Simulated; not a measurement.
## RaCu₂ (AlB2-type structure)

Level of theory: DFT, PBE, scalar-relativistic, no spin polarisation; plane waves to 600 eV with PAW datasets, Γ-centred 10×10×8 mesh, 0.05 eV Gaussian smearing; PAW files: the program's generated set soft_2.

```
Ra Cu
1.0
     4.43095    0.00000    0.00000
    -2.21547    3.83731    0.00000
     0.00000    0.00000    4.69737
Ra Cu
1 2
Direct
  0.00000 0.00000 0.00000
  0.33333 0.66667 0.50000
  0.66667 0.33333 0.50000
```

The structure was built from a prototype; whether the compound forms in it isn't claimed.

The cell above was scaled in volume, and shape and atoms were relaxed at each volume within its symmetry. Energies are counted from the cell above.

Cell and atoms are those of this level's equilibrium.

```
V (Å³/atom)  ΔE (meV/atom)  P from the stress (GPa)
     25.159           9.94                     2.29
     25.558           5.10                     1.60
     26.091           1.22                     0.75
     26.623           0.00                     0.00
     27.155           1.16                    -0.69
     27.688           4.50                    -1.31
     28.487          13.10                    -2.11
     29.285          25.34                    -2.80
```

**Question.** Do the energies and the pressures agree? Compare −ΔE/ΔV between neighbouring points (1 meV/Å³ = 0.1602 GPa) with the mean of their pressures.

**Answer.** 
```
interval (Å³/atom)  −ΔE/ΔV (GPa)  mean P (GPa)
    25.16 to 25.56           1.9           1.9
    25.56 to 26.09           1.2           1.2
    26.09 to 26.62           0.4           0.4
    26.62 to 27.16          -0.3          -0.3
    27.16 to 27.69          -1.0          -1.0
    27.69 to 28.49          -1.7          -1.7
    28.49 to 29.29          -2.5          -2.5
```
They differ by 0.02 GPa at most.

**Question.** What do the two routes give for V0, B0 and B0′?

**Answer.** A third-order Birch–Murnaghan fit of the energies: V0 = 26.62 Å³/atom, B0 = 36 GPa, B0′ = 4.4. A polynomial of P in ln V, with B = −dP/d ln V at P = 0: V0 = 26.62 Å³/atom, B0 = 36 GPa, B0′ = 4.3.

B0·V0 = 36.1 GPa × 26.62 Å³ = 5.99 eV/atom sets the scale: near the minimum ΔE ≈ ½ B0 V0 x², with x = V/V0 − 1, and a pressure of 0.4 GPa squeezes the volume by about 1 %. At the ends of the curve: x = −5.5 % predicts 9.0 meV/atom and the run gives 9.9; x = +10.0 % predicts 30.1 meV/atom and the run gives 25.3. Compression costs more and expansion less than the parabola says, since the crystal stiffens as it shrinks; B0′ measures that.

Scalar-relativistic only: spin–orbit splittings of the heavy atoms' levels are missing. The run is a metal.

Wall-clock times with 3 atoms in the input, where recorded: PBE fixed-volume relaxation (7 runs), 32 to 59 s each; PBE single point, 84 s. They ran on 2 threads (processor not recorded). The times give a sense of scale, and aren't a controlled comparison. The program was a development build.
